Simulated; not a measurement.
Q: NbP in space group I4_1md (No. 109; Nb on 4a, P on 4a) is relaxed with the unnamed program at the PBEsol level (PAW). What lattice parameters of the conventional cell result?

A: a = 3.320 Å, c = 11.288 Å.

Q: Give the free coordinates with the occupied sites.

A: In one choice of origin and axes:

```csv
atom,site,symmetry,x,y,z
Nb,4a,2mm.,0.0000,0.0000,0.7502
P,4a,2mm.,0.0000,0.0000,0.3324
```

Q: Is it a metal or does it have a gap at this level?

A: No gap at this level.

The PBEsol relaxation kept the symmetry of its start; of distortions, only those at the zone centre were tested. No spin polarisation was allowed. A small band overlap can be real or an error of a semilocal functional. Scalar-relativistic: spin–orbit coupling is off unless named, which matters more the heavier the elements.

Potentials: the earlier of the program's two PAW sets. The files were generated under PBE; for other functionals the program regenerates the frozen cores, and for LDA and PBEsol the local potential too.
